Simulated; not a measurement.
YSi₂Pd₂ in space group I4/mmm (No. 139; Y on 2a, Si on 4e, Pd on 4d) is relaxed with the unnamed program at the PBE level (PAW). What lattice parameters of the conventional cell result?

a = 4.153 Å, c = 9.983 Å.

Give the free coordinates with the occupied sites.

In one choice of origin and axes:

| atom | site | symmetry | x | y | z |
|---|---|---|---|---|---|
| Y | 2a | 4/mmm | 0.0000 | 0.0000 | 0.0000 |
| Si | 4e | 4mm | 0.0000 | 0.0000 | 0.3832 |
| Pd | 4d | -4m2 | 0.0000 | 0.5000 | 0.2500 |

Is it a metal or does it have a gap at this level?

No gap at this level.

The first step of the workflow began from a Materials Project structure, measured or hypothetical; the Crystallography Open Database files this formula in space group No. 139, but the cells were not matched. Its standing as an ambient phase is unchecked. The PBE relaxation kept the symmetry of its start; whether a distortion lowers the energy is not shown. The run is not spin-polarised. Spin–orbit coupling is left out wherever it is not named.

Potentials: the later of the program's two PAW sets.
